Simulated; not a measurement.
Input:

Input:
```yaml
crystal:
  lattice:
    - [-2.0918522729, 2.0918522729, 4.9504728013]
    - [2.0918522729, -2.0918522729, 4.9504728013]
    - [2.0918522729, 2.0918522729, -4.9504728013]
  atoms:
    - { symbol: La, position: [0.0, 0.0, 0.0] }
    - { symbol: Ni, position: [0.25, 0.75, 0.5] }
    - { symbol: Ni, position: [0.75, 0.25, 0.5] }
    - { symbol: Ge, position: [0.636265425, 0.636265425, 0.0] }
    - { symbol: Ge, position: [0.363734575, 0.363734575, 0.0] }
kpoints:
  mp_grid: { grid: [14, 14, 14] }
  band_path:
    path:
      - [[0.0, 0.0, 0.0], [0.0, 0.0, 0.5], [0.25, 0.25, 0.25], [0.0, 0.5, 0.0], [0.0, 0.0, 0.0], [0.5, 0.5, -0.5], [0.2946384056, 0.7053615944, -0.2946384056]]  # Γ-X-P-N-Γ-M-S
      - [[-0.2946384056, 0.2946384056, 0.2946384056], [0.0, 0.0, 0.0]]  # S_0-Γ
      - [[0.0, 0.0, 0.5], [-0.0892768111, 0.0892768111, 0.5]]  # X-R
      - [[0.5, 0.5, -0.0892768111], [0.5, 0.5, -0.5]]  # G-M
    npoints: 12
hamiltonian:
  xc: r2scan
  pseudopotentials: { paw: { folder: ./paw }, kind: paw }
scf:
  n_extra_bands: 10
  convergence: { dr2_threshold: 0.0000000001 }
  occupations: { method: gaussian, width: 0.05 }
checkpoint: { write: metal.run }
output:
  forces: true
  stress: true
  eigenvalues: true
  cutoff_correction: 700 eV
  dos:
    e_range: [-15.0, 12.0]
    de: 0.05
    nscf_kmesh: { grid: [21, 21, 21] }
    projected: { site_lists: { cell: [Ge, La, Ni] } }
```

Output (shortened):

```
La: projections on atomic orbitals take those of the free atom [Kr 4d10] 4f0 5s2 5p6 5d1 6s2, of charge +0.00 (hamiltonian.pseudopotentials.projection_atoms) …
Pseudopotential: La, paw, valence charge 11
Pseudopotential: Ni, paw, valence charge 18
Pseudopotential: Ge, paw, valence charge 14
Functional definition: r2SCAN
Crystal: 5 atoms, lattice volume = 86.650 Å³
Basis set: ecut = 500 eV, 2211 PW (Γ), exchange–correlation on 180×180×180 points (64 copies of the dense FFT grid, shifted against one another)
Bands: 48, of which v1, the nominal top of the filled ones, is band 38 counted from 1 (37 counted from 0)
Symmetry: 16 space group operations
Space group: I4/mmm (ITA 139), of the structure as read, at distance tolerance 4.4e-5 Å
k-points: 244 of 2744
SCF iter   1: F=—  HF=-26565.249710 eV  |F-HF|=—  |Δ(HF+E_count)|=         —  Δρ=8.44e-2  dr2=5.97e0  dr2_τ=1.70e-1  ethr=3.10e-3  ⟨swp⟩=5.8  Hψ=38773  notcnv=0  defer=67
preconditioner: auto → Kerker (q_TF=auto, 2.663 Å⁻¹)
SCF iter   2: F=—  HF=-26565.585977 eV  |F-HF|=—  |Δ(HF+E_count)|=   3.36e-1  Δρ=1.17e-1  dr2=7.68e0  dr2_τ=3.13e-2  ethr=3.10e-3  ⟨swp⟩=3.0  Hψ=25944  notcnv=0  defer=663
SCF iter   3: F=—  HF=-26564.831881 eV  |F-HF|=—  |Δ(HF+E_count)|=   7.54e-1  Δρ=2.07e-2  dr2=4.91e-1  dr2_τ=1.27e-2  ethr=3.10e-3  ⟨swp⟩=2.4  Hψ=18660  notcnv=0  defer=641
SCF iter   4: F=—  HF=-26564.770736 eV  |F-HF|=—  |Δ(HF+E_count)|=   6.11e-2  Δρ=1.47e-2  dr2=1.18e-1  dr2_τ=3.28e-3  ethr=6.55e-4  ⟨swp⟩=2.6  Hψ=17737  notcnv=0  defer=651
SCF iter   5: F=—  HF=-26564.779936 eV  |F-HF|=—  |Δ(HF+E_count)|=   9.20e-3  Δρ=1.21e-2  dr2=8.57e-2  dr2_τ=6.38e-4  ethr=1.58e-4  ⟨swp⟩=2.0  Hψ=14648  notcnv=0  defer=712
SCF iter   6: F=—  HF=-26564.779713 eV  |F-HF|=—  |Δ(HF+E_count)|=   2.23e-4  Δρ=1.21e-3  dr2=1.14e-3  dr2_τ=2.14e-5  ethr=1.14e-4  ⟨swp⟩=2.1  Hψ=15660  notcnv=0  defer=712
SCF iter   7: F=—  HF=-26564.780260 eV  |F-HF|=—  |Δ(HF+E_count)|=   5.47e-4  Δρ=1.71e-3  dr2=1.85e-3  dr2_τ=7.16e-6  ethr=1.52e-6  ⟨swp⟩=2.0  Hψ=21663  notcnv=0  defer=715
SCF iter   8: F=—  HF=-26564.780352 eV  |F-HF|=—  |Δ(HF+E_count)|=   9.24e-5  Δρ=2.78e-4  dr2=1.14e-4  dr2_τ=3.11e-6  ethr=1.52e-6  ⟨swp⟩=2.0  Hψ=13942  notcnv=0  defer=715
SCF iter  15: F=-26564.780400 eV  HF=-26564.780400 eV  |F-HF|=0.00e0  |Δ(HF+E_count)|=  1.46e-11  Δρ=9.50e-8  dr2=1.32e-11  dr2_τ=1.26e-13  ethr=1.00e-12  ⟨swp⟩=10.5  Hψ=49565  notcnv=0
SCF 1 converged in 15 iterations: F = -26564.780400 eV  dr2 = 1.32e-11
NSCF: frozen V_eff on 112 k-points
NSCF: frozen V_eff on 726 k-points
WARN: pass on a band path, mesh or list of k-points …
SCF converged after 15 iterations
Free energy (F): -26564.780400 eV
Harris-Foulkes:  -26564.780400 eV  (|F-HF|=0.00e0)
Internal energy: -26564.775845 eV  (E = F + TS)
E sigma→0 (E₀):  -26564.778122 eV
Entropy (-TS):   -0.004556 eV (-0.911 meV/atom)
Estimated correction to a cutoff of 700 eV: -0.007706 eV
Fermi energy:    13.847505 eV
--- Per-component energies (eV) ---
  E_band       = -932.514213
  E_kinetic    = 1056.522121
  E_local      = -12305.855820  (includes V_loc(G=0)·N_el)
  E_nonlocal   = 296.604203
  E_hartree    = 6275.324662
  E_xc         = -486.599791
  E_vxc        = -618.535211  (∫ρ·V_xc dr)
  E_paw        = -12835.890743  (= ΣΔE_a)
  E_vpaw       = -1948.987715  (= ΣTr[D̂ρ^β])
  E_aug_tail   = 0.000965  (compensation charges beyond the density's cutoff)
  E_vtau       = 37.087815  (kinetic-family band-sum trace: ∫τ·v_τ [+ j·A + Jᵃ·Aᵃ] dr)
  E_ewald      = -8562.178009
  E_core_change = -2.703433  (= ΣΔE_core)
  E_smearing   = -0.004556  (= −TS)
  E_closure    =  0.000000  (closes the sum)
  Σ components = -26564.780400   (vs F -26564.780400, Δ=0.00e0)
  [band-id]    e_kinetic+e_local+e_nonlocal+2·e_hartree+e_vxc+e_vpaw+e_augmentation_tail+e_vtau = -932.514318   (vs E_band -932.514213, Δ=-1.05e-4)
--- Forces (eV/Å), atoms counted from 1 ---
  atom   1  La     0.00000000     0.00000000     0.00000000
  atom   2  Ni     0.00000000     0.00000000     0.00000000
  atom   3  Ni     0.00000000     0.00000000     0.00000000
  atom   4  Ge     0.00000000     0.00000000     0.00006885
  atom   5  Ge     0.00000000     0.00000000    -0.00006885
  max |Σ_I F_I| component: 8.33e-17 eV/Å
--- Stress (GPa, compression-positive) ---
        0.000086       0.000000       0.000000
        0.000000       0.000086       0.000000
        0.000000       0.000000       0.000664
  P = ⅓ Tr σ = 0.0003 GPa (0.003 kbar)
--- Band table (eV; the first three rows and the last of 244) ---
  k-point 0: bands = ["-92.8038", "-92.8017", "-51.7280", "-51.7250", "-51.7187", "-51.7187", "-51.7029", "-51.7029", "-19.5528", "-10.9164", "-10.8687", "-10.8687", "-10.8310", "-10.8310", "-10.8095", "-10.8082", "-10.8067", "-10.7961", "-10.7799", …
  k-point 1: bands = ["-92.8038", "-92.8018", "-51.7279", "-51.7251", "-51.7188", "-51.7178", "-51.7037", "-51.7028", "-19.5506", "-10.9165", "-10.8692", "-10.8689", "-10.8313", "-10.8308", "-10.8093", "-10.8077", "-10.8063", "-10.7961", "-10.7802", …
  k-point 2: bands = ["-92.8036", "-92.8019", "-51.7277", "-51.7253", "-51.7190", "-51.7155", "-51.7062", "-51.7026", "-19.5444", "-10.9167", "-10.8706", "-10.8694", "-10.8321", "-10.8300", "-10.8087", "-10.8065", "-10.8054", "-10.7959", "-10.7811", …
  k-point 243: bands = ["-92.8038", "-92.8017", "-51.7280", "-51.7250", "-51.7187", "-51.7187", "-51.7029", "-51.7029", "-19.5507", "-10.9212", "-10.8771", "-10.8771", "-10.8221", "-10.8221", "-10.8144", "-10.8033", "-10.7999", "-10.7902", "-10.7858", …
```

Cost: around 6 core-minutes (rough) on shared cores.

The first step of the workflow began from a Materials Project structure, measured or hypothetical; the Crystallography Open Database copy checked does not list it. Its standing as an ambient phase is unchecked. Symmetry was held in the r²SCAN relaxation; its stability against distortions is not shown here. No spin polarisation was allowed. Scalar-relativistic: spin–orbit coupling is off unless named, which matters more the heavier the elements.

Potentials: the earlier of the program's two PAW sets. The files were generated under PBE; for other functionals the program regenerates the frozen cores, and for LDA and PBEsol the local potential too.

The program is a plane-wave DFT code.
